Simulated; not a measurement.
Al (space group P6_3/mmc)

```
CELL_PARAMETERS angstrom
      2.82919     0.00000     0.00000
     -1.41459     2.45015     0.00000
      0.00000     0.00000     9.36797
ATOMIC_POSITIONS crystal
  Al 0.00000 0.00000 0.00000
  Al 0.00000 0.00000 0.50000
  Al 0.33333 0.66667 0.25000
  Al 0.66667 0.33333 0.75000
```

E(V) scan at fixed shape, V₀ the volume above. Symmetry pins the atoms to their sites.

Computed with PBEsol (plane waves to 420 eV, PAW, scalar-relativistic). k mesh 19×19×5 (Γ-centred), Fermi-Dirac smearing 0.05 eV. E stands for the smeared free energy. Stress and pressure are positive under compression. With the shape held, the modulus is that of even scaling; a crystal free to change shape is softer. Al was relaxed with its symmetry unable to fall. The PAW data are the program's earlier set. This structure of Al comes from the Materials Project and wasn't matched to a measured cell, so whether it has been observed is unchecked; the measured ambient cells at hand have space group No. 225. The zero of ΔE is the relaxed starting cell. The last digit holds for this mesh only.

```tsv
V (Å³/atom)	ΔE (meV/atom)
13.637	145.0
14.286	75.1
14.936	30.8
15.585	7.1
16.235	0.0
16.884	6.1
17.533	withheld
18.183	48.1
18.832	80.1
```

**Question.** Fit a third-order Birch-Murnaghan form (E₀, V₀, B₀, B₀′ free) to the given rows and predict ΔE at V = 17.533.

**Answer.** Least squares on the 8 given rows: ΔE = E₀ + (9V₀B₀/16)·y²·[2 + (B₀′ − 4)y], y = (V₀/V)^(2/3) − 1, with V₀ = 16.237 Å³/atom, B₀ = 81.17 GPa (160.2 GPa = 1 eV/Å³; the term in eV is multiplied by 1000), B₀′ = 4.47, E₀ = 0.01 meV/atom; root-mean-square residual 0.05 meV/atom. At 17.533 the fit gives 22.8 meV/atom; the calculation gives 22.9 meV/atom, so the interpolation is off by -0.1 (-0.4 %). For the pressure the fit gives -5.3 GPa against the computed -5.3 GPa.

(A scan under strain: stresses follow from slopes of the energy per volume, elastic moduli from its curvatures.)
